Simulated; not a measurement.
YAs:
```
YAs
1.0
    0.00000     2.91258     2.91258
    2.91258     0.00000     2.91258
    2.91258     2.91258     0.00000
Y As
1 1
Direct
  0.00000   0.00000   0.00000
  0.50000   0.50000   0.50000
```

Relaxed with PBE. Special points in fractions of this cell's reciprocal vectors: Γ (0.000, 0.000, 0.000); X (0.500, 0.000, 0.500); U (0.625, 0.250, 0.625); K (0.375, 0.375, 0.750); L (0.500, 0.500, 0.500); W (0.500, 0.250, 0.750).

Problem. List the band energies nearest the Fermi level at these points for the unnamed program at the PBE level (PAW).

Solution. In eV from the Fermi level; about four levels below and three above (degenerate sets whole), none deeper than 8.9 eV; points with the same levels are listed once.

| k | below | above |
|---|---|---|
| Γ | – | 0.41 0.41 0.41 |
| X | -2.83 -0.79 -0.79 -0.46 | 3.08 4.11 4.36 4.36 |
| U | -2.73 -2.66 -1.49 | 1.29 3.86 4.25 |
| L | -4.34 -2.04 -2.04 | 3.62 3.62 3.64 |
| W | -2.43 -2.43 -2.35 | 2.69 2.69 3.70 |

Space group Fm-3m (rock salt). The workflow started from a Materials Project entry (that database holds measured and hypothetical structures alike); the Crystallography Open Database files this formula in space group No. 225, but the cells were not matched. Whether it is the stable phase at ambient conditions was not checked. The PBE relaxation kept the symmetry of its start; whether a distortion lowers the energy is not shown. The run is not spin-polarised. Spin–orbit coupling is left out wherever it is not named.

Potentials: the later of the program's two PAW sets.
